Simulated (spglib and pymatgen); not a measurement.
Total pair distribution g(r) of the ideal crystal, all pairs weighted alike, broadened by a Gaussian of σ = 0.08 Å:

```
r (Å) | g(r)
      1.7 |  0.00
      1.8 | # 0.20
      1.9 | ############# 2.13
      2.0 | ############################## 4.80
      2.1 | ############## 2.28
      2.2 | # 0.23
      2.3 |  0.00
      2.4 |  0.00
      2.5 |  0.00
      2.6 |  0.06
      2.7 | ####### 1.13
      2.8 | ########################### 4.33
      2.9 | ###################### 3.48
      3.0 | #### 0.59
      3.1 |  0.02
      3.2 |  0.01
      3.3 | # 0.19
      3.4 | ######### 1.37
      3.5 | ############# 2.03
      3.6 | #### 0.63
      3.7 |  0.04
      3.8 |  0.03
      3.9 | ### 0.43
      4.0 | ####### 1.18
      4.1 | #### 0.67
      4.2 | # 0.09
      4.3 | ## 0.24
      4.4 | ############# 2.08
      4.5 | ######################## 3.79
      4.6 | ######### 1.45
      4.7 | # 0.20
      4.8 | ####### 1.09
      4.9 | ################### 3.11
      5.0 | ############ 1.87
      5.1 | # 0.24
      5.2 |  0.01
      5.3 |  0.00
      5.4 |  0.00
      5.5 | # 0.10
      5.6 | ##### 0.74
      5.7 | ####### 1.16
      5.8 | ### 0.43
      5.9 | ##### 0.83
      6.0 | ################ 2.54
```

Question: To which candidate does the pair distribution belong?
(A) LiC, Immm (No. 71), a = 3.5915 Å, b = 4.8020 Å, c = 5.3308 Å, α = β = γ = 90.00°
(B) LiH, Fm-3m (No. 225), a = b = c = 4.0172 Å, α = β = γ = 90.00°
(C) LiBr, Fm-3m (No. 225), a = b = c = 5.4454 Å, α = β = γ = 90.00°
(D) Li2S, Fm-3m (No. 225), a = b = c = 5.6703 Å, α = β = γ = 90.00°

Answer: B, LiH, Fm-3m (No. 225), a = b = c = 4.0172 Å, α = β = γ = 90.00°

Other candidates: LiBr, DFT-relaxed, Materials Project mp-23259; Li2S, DFT-relaxed, Materials Project mp-1153; LiC, DFT-relaxed, Materials Project mp-1378.

The structure is the DFT-relaxed one (GGA, GGA+U or r2SCAN) of Materials Project entry mp-23703. Worked out with spglib and pymatgen to 0.01 Å.
